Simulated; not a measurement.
# CsCl-type RaSe

Method: PBEsol, scalar-relativistic; no spin polarisation; PAW, 600 eV, 8×8×8 k-mesh, Gaussian smearing of 0.05 eV; PAW files: the program's generated set soft_2.

```yaml
crystal:
  lattice:
    - [4.01200, 0.00000, 0.00000]
    - [0.00000, 4.01200, 0.00000]
    - [0.00000, 0.00000, 4.01200]
  atoms:
    - { symbol: Ra, position: [0.00000, 0.00000, 0.00000] }
    - { symbol: Se, position: [0.50000, 0.50000, 0.50000] }
```

This is a trial structure: the heavier alkaline earths' oxides and chalcogenides take the rock-salt structure.

The cell above was scaled in volume, its shape and atoms being fixed by the lattice's symmetry. Energies are counted from the cell above.

Cell and atoms are those of this level's equilibrium.

```csv
V (Å³/atom),ΔE (meV/atom),P (GPa),gap on the mesh (eV)
31.00,7.3,1.9,1.42
31.64,1.8,0.9,1.47
32.29,0.0,0.0,1.52
32.93,1.6,-0.8,1.56
33.58,6.2,-1.5,1.58
```

Q: What do the points give for the equilibrium volume, the bulk modulus and its pressure derivative (third-order Birch–Murnaghan)?

A: V0 = 32.30 Å³/atom, B0 = 42 GPa, B0′ = 4.4.

B0·V0 = 41.7 GPa × 32.30 Å³ = 8.40 eV/atom sets the scale: near the minimum ΔE ≈ ½ B0 V0 x², with x = V/V0 − 1, and a pressure of 0.4 GPa squeezes the volume by about 1 %. At the ends of the curve: x = −4.0 % predicts 6.8 meV/atom and the run gives 7.3; x = +4.0 % predicts 6.6 meV/atom and the run gives 6.2. The curve is steeper than the parabola on the compressed side and flatter on the expanded side: the bulk modulus rises with pressure.

Kohn–Sham gaps of semilocal functionals lie under measured ones, often by a third or more. These numbers lack spin–orbit coupling.

Run times: 5 of the runs behind this (PBEsol single point; inputs of 2 atoms) needed 1.1 to 4.4 s of wall time each (median 1.3 s), on 4 threads of Arm Neoverse V1. Launch command: `dft run input.yaml --threads 4 --pin off --max-ram 4096MiB --backend cpu --events-out ev --progress --plain --runs-dir out`. The hosts were shared with other jobs. The program was a development build.
